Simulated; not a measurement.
Each is relaxed and computed with plane-wave PAW PBE. Which is the only metal?
(A) MgO, P4_2/mmc (Mg on 2c, O on 2e)
(B) InP, P4_2/mnm (In on 4g, P on 4f)
(C) InSb, P4_2/mmc (In on 2c, Sb on 2e)
(D) Sb2Se3, La2O3 or Ni2Al3 type

C, InSb, P4_2/mmc (In on 2c, Sb on 2e). InSb: metal; MgO: gap 1.16 eV (indirect); Sb2Se3: gap 0.40 eV (indirect); InP: gap 0.57 eV. Constructed cells (a structure type filled with these elements, in neither database checked): InSb, P4_2/mmc (In on 2c, Sb on 2e); MgO, P4_2/mmc (Mg on 2c, O on 2e); Sb2Se3, La2O3 or Ni2Al3 type. Typed or built starts, not in the databases checked: InP, P4_2/mnm (In on 4g, P on 4f). Not the usual ambient phase: InSb, P4_2/mmc (In on 2c, Sb on 2e); MgO, P4_2/mmc (Mg on 2c, O on 2e); Sb2Se3, La2O3 or Ni2Al3 type; InP, P4_2/mnm (In on 4g, P on 4f). Unstable at this level: MgO, P4_2/mmc (Mg on 2c, O on 2e). All cells were relaxed under the symmetry of their starts (and spin orders); stability against distortions was not tested throughout. Spin–orbit coupling is left out wherever it is not named.

Potentials: the later of the program's two PAW sets.
